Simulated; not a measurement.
# A decomposition energy, worked out: LiInH4

Theory: DFT PBE, scalar-relativistic, plane waves, PAW. All cells share a 420 eV cutoff and Γ-centred k meshes spaced at most about 0.3 Å⁻¹ (about 0.25 or finer for metals, 2π included). No spin polarisation.

Energies over the elements count from the elements' standard structures at the same level (H₂ as a molecule), with no fitted energy shifts.

All energies are static (0 K, no zero-point motion). With hydrogen, zero-point motion can shift formation energies by some tens of meV/atom.

A trial structure of LiInH4 (reached from: LiYGa4 type (P-6m2); relaxed: space group P-6m2 (No. 187), a = 3.540 Å, c = 5.680 Å) has a formation energy of 0.243 eV/atom. It holds H–H pairs as short as in free H₂ molecules (shortest 0.78 Å). At its composition the lowest mixture among the elements and 8 reference phases computed alike (others may be missing) consists of these:

```csv
phase,source,ΔE_f (eV/atom)
In (solid),element,-0.002
H2 (gas),element,0.000
LiH (Fm-3m),textbook type,-0.417
```

The lowest database cell of In (-0.002) lies slightly below the reference, hence the non-zero entry.

Question: Write the balanced decomposition and find its energy per atom, per formula unit and per mole of formula units.

Answer: Balancing Li, In and H gives 2 LiInH4 → 2 In + 3 H2 + 2 LiH. The left side holds 12 atoms, and the products take 2/12 (In), 6/12 (H2) and 4/12 (LiH) of them. The mixture therefore lies at 2/12 × (-0.002) + 6/12 × (0.000) + 4/12 × (-0.417) = -0.139 eV/atom. The reaction energy is -0.139 − (0.243) = -0.382 eV/atom. Times 6 atoms that is -2.292 eV per LiInH4, and times 96.485 it is -221 kJ per mole of LiInH4. Decomposition is downhill, so the trial structure is unstable against this mixture. Entropy of the gas would favour the products further at finite temperature.
